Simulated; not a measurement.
Hypothetical Ta (diamond), map over two phonon modes

hypothetical Ta (diamond)

```xyz
4
Lattice="0.0000 6.1039 6.1039 3.0520 3.0520 6.1039 3.0520 3.0520 0.0000" Properties=species:S:1:pos:R:3 pbc="T T T"
Ta     4.5780     4.5780     4.5780
Ta     4.5780     7.6299     7.6299
Ta     3.0520     3.0520     3.0520
Ta     3.0520     6.1039     6.1039
```

Two modes at X = (0.5, 0.5, 0.0) (DFPT: 101i cm⁻¹ and 48 cm⁻¹) are frozen in together at fixed cell: atom i moves by Q₁·u₁ + Q₂·u₂. The undisplaced cell, held in its symmetry, isn't the lowest point of the map. (q is in reciprocal vectors of the primitive cell; the cell shown is doubled to hold the pattern.)

```json
[
 {"atom": "Ta1", "u₁": "(0.928, 0.372, 0.000)", "u₂": "(0.000, 0.000, 0.000)"},
 {"atom": "Ta2", "u₁": "(-0.928, -0.372, 0.000)", "u₂": "(0.000, 0.000, 0.000)"},
 {"atom": "Ta3", "u₁": "(0.372, 0.928, 0.000)", "u₂": "(0.000, 0.000, 1.000)"},
 {"atom": "Ta4", "u₁": "(-0.372, -0.928, 0.000)", "u₂": "(0.000, 0.000, -1.000)"}
]
```

Computed with PBE (plane waves to 420 eV, PAW, scalar-relativistic). k mesh 11×11×11 (Γ-centred), Fermi-Dirac smearing 0.05 eV. E stands for the smeared free energy. Points where atoms come too close for the PAW data are left out (x in tables, blank in figures). With partly filled bands, energies and forces of such displacements shift with the k mesh and the smearing. Spin-orbit coupling is left out, though Ta is heavy. Ta is run without spin polarisation. Ta was placed on the diamond prototype; in this space group it isn't among the measured cells at hand, so it is a hypothetical phase, unless it forms under other conditions; the measured ambient cells at hand have space group No. 229. Ta was relaxed with its symmetry unable to fall. ΔE is measured from the undisplaced structure. Axes are in Å.

ΔE (meV/cell), with Q₁ across and Q₂ down:

```csv
Q₂ \ Q₁,-0.594,-0.396,-0.198,0.000,0.198,0.396,0.594
-0.252,x,x,x,x,x,x,x
-0.168,-2761,-1542,-428,x,-428,-1542,-2761
-0.084,-2856,-1616,-472,9,-472,-1616,-2856
0.000,-2888,-1640,-486,0,-486,-1640,-2888
0.084,-2856,-1616,-472,9,-472,-1616,-2856
0.168,-2761,-1542,-428,x,-428,-1542,-2761
0.252,x,x,x,x,x,x,x
```

largest force (eV/Å), with Q₁ across and Q₂ down:

```csv
Q₂ \ Q₁,-0.594,-0.396,-0.198,0.000,0.198,0.396,0.594
-0.252,x,x,x,x,x,x,x
-0.168,2.29,2.00,1.21,x,1.21,2.00,2.29
-0.084,2.10,1.89,1.19,0.10,1.19,1.89,2.10
0.000,1.86,1.77,1.16,0.00,1.16,1.77,1.86
0.084,2.10,1.89,1.19,0.10,1.19,1.89,2.10
0.168,2.29,2.00,1.21,x,1.21,2.00,2.29
0.252,x,x,x,x,x,x,x
```

What the scan shows:

* **Lowest place on the grid, met at several equal points**: Q₁ = -0.594 Å, Q₂ = 0.000 Å; Q₁ = 0.594 Å, Q₂ = 0.000 Å (-2888 meV/cell). Both lie at the edge of the scanned range, where the energy still falls outwards along Q₁, so they aren't minima of the energy surface.

(A displaced cell: forces are minus the slopes of the energy, force constants its curvatures, and phonons follow from these.)
